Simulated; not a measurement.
## Notes on Pb₂ClOF

```
Pb O F Cl
1.0
    -5.80814    0.00000    0.00000
     0.00000   -2.90651    6.36479
     0.00000    2.90651    6.36479
Pb O F Cl
4 2 2 2
Direct
  0.77954 0.89651 0.39651
  0.22046 0.39651 0.89651
  0.77954 0.60349 0.10349
  0.22046 0.10349 0.60349
  0.00000 0.25000 0.25000
  0.00000 0.75000 0.75000
  0.50000 0.25000 0.25000
  0.50000 0.75000 0.75000
  0.77730 0.25000 0.75000
  0.22270 0.75000 0.25000
```

Single point with r2SCAN, no spin polarisation. Cutoff 500 eV, PAW datasets, 5×5×5 Γ-centred k mesh, tetrahedron filling.

Metal or insulator? Give the gap.

The gap on the k mesh is 2.99 eV; the mesh may miss the band edges, so the true gap of this level can be smaller.

Is the cell too large or too small?

The pressure is -1.9 GPa (compression positive), so with the atoms held at these fractions the cell would first shrink.

Which element gives electrons and which takes them?

Bader charges in e: Pb +1.40, Cl -0.77, O -1.24, F -0.80. In the mean Pb gives up most and O takes most.

What do density and ELF say about some of the short contacts?

Pb–O at 2.34 Å: least valence density 0.42 e/Å³ and ELF 0.19 there. Pb–F at 2.55 Å: least valence density 0.23 e/Å³ and ELF 0.09 there, a closed-shell (ionic or weak) contact. F–O at 2.90 Å: least valence density 0.09 e/Å³ and ELF 0.03 there, a closed-shell (ionic or weak) contact. Both are smooth PAW fields, read partly inside the augmentation spheres.

Origin: a database entry at a rescaled volume. 

Run time: the run behind this (10 atoms in its input) took 90 s (wall time) on one thread (processor not recorded). The program was a development build.
